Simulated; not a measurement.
**InSe at a changed volume — electric field gradients**

The cell is an entry of the Crystallography Open Database (COD), relaxed with PBE at fixed cell and then changed (volume scaled by 1.06, ions relaxed).

Space group P6_3/mmc (No. 194); a = 4.1294, c = 17.2620 Å, γ = 120.00°.

| site | Wyckoff | site symmetry | x | y | z |
| --- | --- | --- | --- | --- | --- |
| In | 4f | 3m. | 0.3333 | 0.6667 | 0.1683 |
| Se | 4f | 3m. | 0.3333 | 0.6667 | 0.5963 |

One atom of each set is listed.

The numbers come from a DFT calculation (PBE, plane waves and PAW, scalar-relativistic, 420 eV cutoff, Γ-centred 13×13×3 k-points, Fermi–Dirac smearing 0.05 eV).

V_zz is the principal component of the electric field gradient with the largest magnitude, η = (V_xx − V_yy)/V_zz and C_Q = eQV_zz/h. ν_Q = 3|C_Q|/[2I(2I − 1)].

¹¹³In: I = 9/2, Q = 761.0 mb. Q values from Pyykkö, Mol. Phys. 116, 1328 (2018).

(1) What field gradients does the calculation give at each kind of site?

Results:

(1) 

```tsv
site	atoms	first shell	C_Q (MHz)	η	ν_Q (MHz)
In	4	3 Se at 2.69 Å; also 1 In at 2.82 Å	-188	0.00	7.82
```

An axis of threefold or higher order runs through In, so V_zz lies along it and η is zero.

Se has no stable isotope with a ground-state quadrupole moment in the table, so these sites are left out.

Without spin–orbit coupling (the program notes it for In) the gradients can shift by some per cent, and by up to a factor of two, as the program warns. With a gap of 0.19 eV under a smearing of 0.05 eV the band edges are partly filled, so small gradients can hang on the smearing and the k-mesh.

The relaxation (4 steps) took 74 s of wall time (74 s of CPU time) and 0.95 GiB at its peak, on 1 thread of Intel Xeon 6975P-C (Granite Rapids) (x86_64; 16 cores open to the job, memory cap 3.0 GiB, no GPU), a shared host with a load of 0.5 a core.
